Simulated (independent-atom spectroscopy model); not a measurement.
ErFe₂Si₂: X-ray fluorescence

Material: ErFe₂Si₂, density 7.625 g/cm³ (from a DFT-relaxed cell). Calculated with the Sherman equation for a thick sample under monochromatic light: primary fluorescence only, ideal detector. Only a fixed set of main lines is modelled (Kα, Kβ; from Sc Lℓ, Lη, Lα, Lβ1-4,6,15, Lγ1-3; from Gd Mα and Mβ, which are rough), and Siegbahn partners within 80 eV are merged at their weighted mean. Lines under 1 keV or 0.3 % are left out.

Conditions: 20.216 keV photons, incidence 60°, take-off 40° from the surface.

| energy (keV) | assignment | relative intensity | depth (μm) |
| --- | --- | --- | --- |
| 1.405 | Er Mα1,2 | 0.78 | 0.39 |
| 6.151 | Er Lℓ | 2.9 | 4.1 |
| 6.400 | Fe Kα1,2 | 100.0 | 4.5 |
| 6.944 | Er Lα1,2 | 86.6 | 5.4 |
| 7.058 | Er Lη | 1.5 | 5.6 |
| 7.058 | Fe Kβ1,3 | 16.7 | 5.6 |
| 7.745 | Er Lβ4 | 8.3 | 3.8 |
| 7.811 | Er Lβ1 | 39.5 | 3.9 |
| 7.909 | Er Lβ6 | 0.65 | 4.0 |
| 7.939 | Er Lβ3 | 11.9 | 4.1 |
| 8.189 | Er Lβ2,15 | 11.8 | 4.3 |
| 9.088 | Er Lγ1 | 6.5 | 3.6 |
| 9.412 | Er Lγ2,3 | 4.1 | 3.3 |

The depth is the 1/e sampling depth of each line in this geometry.

No peak is listed for Si: its lines are not excited, lie outside the range or fall under the cut.
